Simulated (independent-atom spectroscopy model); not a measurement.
La₁₆Al₁₃: calculated X-ray and electron spectroscopy data

Density 5.228 g/cm³ (from a DFT-relaxed cell); formula mass 2570 g/mol; mass fractions La 86.4 %, Al 13.6 %.

**Photoelectron survey.** Simulated without chemical shifts from Dirac-Slater cross sections, dipole angular factors and TPP-2M paths; analyser transmission is flat. The TPP-2M gap parameter is set to 0, which shortens the paths if the solid is an insulator. Listed are full shells bound by more than 14 eV, with kinetic energy above 150 eV and area above 1 % of the strongest (a doublet is listed only if both partners pass the cuts on binding and kinetic energy, and then whole if its stronger partner passes 1 %); Auger lines and the 2s levels of N, O and F are left out, and shallow levels are bands in real solids.

Conditions: photon energy 1486.7 eV, 45° between source and analyser.

```csv
binding energy (eV),assignment,relative intensity
16.8,La 5p3/2,2.8
19.3,La 5p1/2,1.4
34.3,La 5s,1.4
72.6,Al 2p,2.9
102.5,La 4d5/2,23.7
105.3,La 4d3/2,16.4
117.8,Al 2s,3.4
196.0,La 4p3/2,16.1
205.8,La 4p1/2,7.8
274.7,La 4s,6.0
836.0,La 3d5/2,100.0
853.0,La 3d3/2,68.2
1128.0,La 3p3/2,28.8
1209.0,La 3p1/2,11.2
```

**X-ray fluorescence.** Simulated primary fluorescence of a thick homogeneous sample (Sherman equation, xraylib cascade cross sections); no secondary enhancement or detector response. Only a fixed set of main lines is modelled (Kα, Kβ; from Sc Lℓ, Lη, Lα, Lβ1-4,6,15, Lγ1-3; from Gd Mα and Mβ, which are rough), and Siegbahn partners within 80 eV are merged at their weighted mean. Lines under 1 keV or 0.3 % are left out.

Conditions: 8.048 keV photons, incidence 45°, take-off 45° from the surface.

```
energy (keV)  assignment  relative intensity  depth (μm)
       4.121       La Lℓ                 3.3         1.9
       4.529       La Lη                 1.5         2.2
       4.649    La Lα1,2               100.0         2.2
       5.042      La Lβ1                60.1         2.5
       5.062      La Lβ4                 7.4         2.5
       5.143      La Lβ3                11.6         2.5
       5.212      La Lβ6                 1.0         2.5
       5.384   La Lβ2,15                19.3         2.6
       5.792      La Lγ1                 7.3         1.8
       6.069    La Lγ2,3                 2.8         1.6
```

The depth is the 1/e sampling depth of each line in this geometry.

**Electron mean free paths.** Computed with TPP-2M (inelastic) and free-atom Dirac partial waves (elastic, transport); the effective attenuation length for overlayers is L = λ(1 − 0.738 ω) with albedo ω = λ/(λ + λ_tr). The TPP-2M gap parameter is set to 0, which shortens the paths if the solid is an insulator. Both formulas are extrapolated above 2 keV.

TPP-2M valence count per formula unit: 183; free-electron plasmon energy 17.6 eV.

```csv
energy (eV),inelastic λ (nm),elastic (nm),transport (nm),albedo,attenuation length (nm)
100,0.516,0.287,1.29,0.285,0.407
300,0.898,0.526,2.21,0.289,0.706
500,1.27,0.681,3.34,0.275,1.01
1200,2.42,1.10,8.55,0.221,2.03
1400,2.73,1.20,10.3,0.210,2.31
1670,3.14,1.33,12.8,0.197,2.68
1970,3.58,1.47,15.8,0.184,3.09
2000,3.62,1.48,16.1,0.183,3.13
```
